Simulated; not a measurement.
SiB2Mo5:
```xyz
16
Lattice="-3.0108 3.0108 5.5466 3.0108 -3.0108 5.5466 3.0108 3.0108 -5.5466" Properties=species:S:1:pos:R:3 pbc="T T T"
Si     0.0000     0.0000     8.3198
Si     0.0000     0.0000     2.7733
B      2.2879    -0.7230     5.5466
B      0.7230     3.7338     0.0000
B      0.7230     2.2879     5.5466
B      2.2879     0.7230     0.0000
Mo     0.0000     0.0000     0.0000
Mo     0.0000     0.0000     5.5466
Mo     2.0179     0.9930     7.0879
Mo     0.9930     2.0179    -1.5413
Mo    -0.9930     2.0179     7.0879
Mo     4.0038     0.9930    -1.5413
Mo     0.9930     2.0179     1.5413
Mo     2.0179     0.9930     4.0053
Mo     4.0038     0.9930     1.5413
Mo    -0.9930     2.0179     4.0053
```

Relaxed with DFT-r²SCAN with PAW potentials. Indices refer to the conventional cell of I4/mcm, a = b = 6.0217 Å, c = 11.0931 Å, α = β = γ = 90.00°.

Question: Simulate the powder diffraction pattern (Mo Kα, λ = 0.71073 Å; lines above 1 %) up to 2θ = 45°.

Answer: Simulated powder pattern, Mo Kα, λ = 0.71073 Å (kinematic, ideal powder, no thermal factors, no anomalous dispersion; the 30 strongest lines at most, above 1 %, up to 2θ = 45°):

```tsv
2θ (°)	d (Å)	I/Imax (%)	hkl
12.08	3.378	13	(112)
14.72	2.773	17	(004)
15.44	2.646	13	(202)
15.61	2.617	74	(211)
17.59	2.324	39	(114)
18.79	2.177	100	(213)
19.22	2.129	16	(220)
20.07	2.040	54	(204)
21.51	1.904	53	(310)
22.16	1.849	8.7	(006)
23.96	1.712	8.5	(215)
28.41	1.448	14	(411)
29.00	1.419	7.2	(330)
29.70	1.387	8.8	(008)
30.16	1.366	28	(217)
30.33	1.358	20	(413)
30.61	1.346	8.5	(420)
31.08	1.326	9.7	(316)
31.16	1.323	15	(404)
32.67	1.263	32	(334)
35.62	1.162	3.9	(228)
36.97	1.121	15	(318)
37.25	1.113	6.3	(521)
38.18	1.087	7.8	(514)
38.65	1.074	12	(417)
38.78	1.070	12	(523)
40.25	1.033	6.0	(530)
41.47	1.004	8.2	(600)
43.17	0.966	4.4	(428)
44.21	0.944	9.0	(2 1 11)
```

The workflow started from a Materials Project entry (that database holds measured and hypothetical structures alike); the Crystallography Open Database files this formula in space group No. 140, but the cells were not matched. Its standing as an ambient phase is unchecked. Symmetry was held in the r²SCAN relaxation; its stability against distortions is not shown here. No spin polarisation was allowed.

Potentials: the later of the program's two PAW sets.
